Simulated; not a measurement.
AlC2N in space group R3m (No. 160; Al on 3a, N on 3a, C on 3a, C on 3a) under volume change, the unnamed program at the PBEsol level (PAW), shape and atoms relaxed at each volume.

| V (Å³/atom) | E − E(relaxed) (meV/atom) | P (GPa) |
|---|---|---|
| 8.131 | ___ | ___ |
| 8.399 | 18.6 | 11.72 |
| 8.667 | ___ | ___ |
| 8.935 | 0.0 | 0.00 |
| 9.203 | 4.0 | -4.69 |
| 9.471 | 15.3 | -8.71 |
| 9.739 | 32.8 | -12.16 |

### Question
Some entries are withheld; supply them.

### Answer

- 8.131, E − E(relaxed) (meV/atom): 44.2
- 8.131, P (GPa): 19.08
- 8.667, E − E(relaxed) (meV/atom): 4.4
- 8.667, P (GPa): 5.43

### Question
What does a third-order Birch–Murnaghan fit give for V₀, B₀ and B′?

### Answer
V₀ = 8.93 Å³/atom, B₀ = 168 GPa, B′ = 4.0.

The start of the workflow was typed in or built on a structure type; neither database checked (COD, Materials Project) lists it. Its standing as an ambient phase is unchecked. Symmetry was held in the PBEsol relaxation. At this level the phase is dynamically unstable (imaginary phonons). Its formation energy is positive at this level, so the cell may be metastable or incomplete.

Potentials: the earlier of the program's two PAW sets. The files were generated under PBE; for other functionals the program regenerates the frozen cores, and for LDA and PBEsol the local potential too.
